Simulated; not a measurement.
**How far is this MgZrC from the hull?**

All numbers below come from DFT PBE, scalar-relativistic, plane waves, PAW. Settings: cutoff 420 eV, Γ-centred meshes spaced at most about 0.3 Å⁻¹, and about 0.25 Å⁻¹ or finer for metals (2π included), Gaussian smearing. No spin polarisation.

Formation energies are uncorrected and refer to the elements' standard structures at the same level.

These are static total energies at zero pressure. The reference form of C is held partly by dispersion forces, which this level lacks.

The competitors are the elements and 6 reference phases of this chemical system (from databases or known types: Mg2C3, MgZr, MgZr2, MgZr3, Zr10C9, ZrC), relaxed at the same level; other known phases may be missing.

The candidate was reached from: LuCoC type (P4/mmm).

```xyz
3
Lattice="3.3099 0.0000 0.0000 0.0000 3.3099 0.0000 0.0000 0.0000 4.4549" Properties=species:S:1:pos:R:3 pbc="T T T"
Mg    0.0000    0.0000    0.0000
Zr    1.6550    1.6550    2.2274
C     1.6550    1.6550    0.0000
```

The lowest competing mixture at this composition:

```csv
phase,space group,source,share of atoms,ΔE_f (eV/atom)
Mg,-,element,0.3333,-0.0019
ZrC,Fm-3m (No. 225),textbook type,0.6667,-0.858
```

The lowest database cell of Mg (-0.0019) lies slightly below the reference, hence the non-zero entry.

Question: What are the hull's energy here, the candidate's formation energy and its margin?

Answer: The hull lies at -0.573 eV/atom, the weighted sum of the last column. The candidate has 0.271 eV/atom, which is 0.84 eV/atom above it. The candidate matches no cell in the subsets of the Crystallography Open Database and the Materials Project at hand. A phase this far over the hull is unlikely to be made.
